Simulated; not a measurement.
## CdS with Ag replacing Cd: gradients before and after relaxing the atoms

Start: a supercell of CdS (zinc blende type, F-43m) built from an entry of the Crystallography Open Database (COD), with all atoms left at the host's positions.

```xyz
54
Lattice="0.0000 8.7495 8.7495 8.7495 0.0000 8.7495 8.7495 8.7495 0.0000" Properties=species:S:1:pos:R:3 pbc="T T T"
Ag    0.0000    0.0000    0.0000
Cd    2.9165    2.9165    0.0000
Cd    5.8330    5.8330    0.0000
Cd    2.9165    0.0000    2.9165
Cd    5.8330    2.9165    2.9165
Cd    8.7495    5.8330    2.9165
Cd    5.8330    0.0000    5.8330
Cd    8.7495    2.9165    5.8330
Cd   11.6660    5.8330    5.8330
Cd    0.0000    2.9165    2.9165
Cd    2.9165    5.8330    2.9165
Cd    5.8330    8.7495    2.9165
Cd    2.9165    2.9165    5.8330
Cd    5.8330    5.8330    5.8330
Cd    8.7495    8.7495    5.8330
Cd    5.8330    2.9165    8.7495
Cd    8.7495    5.8330    8.7495
Cd   11.6660    8.7495    8.7495
Cd    0.0000    5.8330    5.8330
Cd    2.9165    8.7495    5.8330
Cd    5.8330   11.6660    5.8330
Cd    2.9165    5.8330    8.7495
Cd    5.8330    8.7495    8.7495
Cd    8.7495   11.6660    8.7495
Cd    5.8330    5.8330   11.6660
Cd    8.7495    8.7495   11.6660
Cd   11.6660   11.6660   11.6660
S     1.4582    1.4582    1.4582
S     4.3747    4.3747    1.4582
S     7.2912    7.2912    1.4582
S     4.3747    1.4582    4.3747
S     7.2913    4.3747    4.3747
S    10.2078    7.2912    4.3747
S     7.2912    1.4582    7.2912
S    10.2078    4.3747    7.2912
S    13.1242    7.2912    7.2912
S     1.4582    4.3747    4.3747
S     4.3747    7.2913    4.3747
S     7.2912   10.2078    4.3747
S     4.3747    4.3747    7.2913
S     7.2913    7.2913    7.2913
S    10.2078   10.2078    7.2913
S     7.2912    4.3747   10.2078
S    10.2078    7.2913   10.2078
S    13.1242   10.2078   10.2078
S     1.4582    7.2912    7.2912
S     4.3747   10.2078    7.2912
S     7.2912   13.1242    7.2912
S     4.3747    7.2912   10.2078
S     7.2913   10.2078   10.2078
S    10.2078   13.1242   10.2078
S     7.2912    7.2912   13.1242
S    10.2078   10.2078   13.1242
S    13.1242   13.1242   13.1242
```

Atoms are numbered from 1 in the order listed; like atoms form one site, named after its first atom.

All values are calculated (DFT, PBE, plane waves and PAW, scalar-relativistic, 420 eV cutoff, Γ-centred 2×2×2 k-points, Fermi–Dirac smearing 0.01 eV, cell charge -1), not measured.

The largest force at the start is 0.34 eV/Å. Relaxing the ions at fixed cell moves them by 0.046 Å at most (atom 2, Cd) and 0.023 Å rms.

```csv
site,atom,moved (Å),first shell before,first shell after,V_zz before (10²¹ V/m²),η before
Ag,1,0.000,4 S at 2.53 Å,4 S at 2.51 Å,0.00,–
Cd2,2,0.046,4 S at 2.53 Å,4 S at 2.48–2.54 Å,-1.59,0.43
Cd5,5,0.012,4 S at 2.53 Å,4 S at 2.53–2.54 Å,0.42,0.00
Cd9,9,0.007,4 S at 2.53 Å,4 S at 2.53 Å,0.32,0.00
Cd15,15,0.014,4 S at 2.53 Å,4 S at 2.53 Å,-0.27,0.71
S28,28,0.013,"1 Ag at 2.53 Å, 3 Cd at 2.53 Å","3 Cd at 2.48 Å, 1 Ag at 2.51 Å",-3.55,0.00
S29,29,0.006,4 Cd at 2.53 Å,4 Cd at 2.53 Å,-0.94,0.31
S33,33,0.009,4 Cd at 2.53 Å,4 Cd at 2.53–2.54 Å,0.50,0.10
S41,41,0.001,4 Cd at 2.53 Å,4 Cd at 2.53–2.54 Å,-0.045,0.00
```

**Question.** How do the gradients change?

**Answer.** 

| site | atom | V_zz after | η after | change of V_zz |
| --- | --- | --- | --- | --- |
| Ag | 1 | 0.00 | – | 0.00 |
| Cd2 | 2 | -3.06 | 0.25 | -1.47 |
| Cd5 | 5 | 0.71 | 0.00 | +0.29 |
| Cd9 | 9 | 0.48 | 0.00 | +0.16 |
| Cd15 | 15 | 0.57 | 0.96 | – |
| S28 | 28 | -3.28 | 0.00 | +0.27 |
| S29 | 29 | -0.47 | 0.92 | +0.47 |
| S33 | 33 | -0.38 | 0.82 | – |
| S41 | 41 | -0.12 | 0.00 | -0.07 |

The largest change of V_zz along a kept axis is on Cd2, from -1.59 to -3.06. In per cent, |V_zz| changes by +93 on Cd, -50 to -8 on S (all sites that start above 0.5, bar those whose gradient vanishes or changes sign or whose main axis turns by over 40°). Where |V_zz| stays above 0.1 and the axes keep their order, η moves most on S29, from 0.31 to 0.92. On S33, Cd15 the largest principal value lies along another axis in the second run, so the two V_zz can't be compared directly. Other sites without a gradient aren't listed.

The defect repeats with the cell of 54 atoms, so it feels its images: sites between two images don't show the values beside a lone defect, and zeros or small values of η there can come from the images' arrangement. A uniform background compensates the cell's charge. Without spin–orbit coupling (the program notes it for Ag and Cd) the gradients can shift by some per cent, and by up to a factor of two, as the program warns.
Before: With a gap of 0.6 eV on this mesh, small gradients can still move by 0.1 × 10²¹ V/m² or more as the k-mesh gets denser. The neighbours have not yet relaxed around the defect (largest force 0.34 eV/Å), so a real crystal will differ.
After: The relaxation keeps the site symmetry -43m of the start, so the impurity can't leave its site; a start off the site could end lower. With a gap of 0.8 eV on this mesh, small gradients can still move by 0.1 × 10²¹ V/m² or more as the k-mesh gets denser.

Of two timed runs behind this (inputs of 54 atoms), the shorter took 54 s of wall time and the longer 96 s, on 4 threads of Arm Neoverse V2. Launch command: `dft run input.yaml --threads 4 --pin off --max-ram 8192MiB --backend cpu --events-out ev --progress --plain --runs-dir out`. The machines were shared with other jobs. The program was a development build.
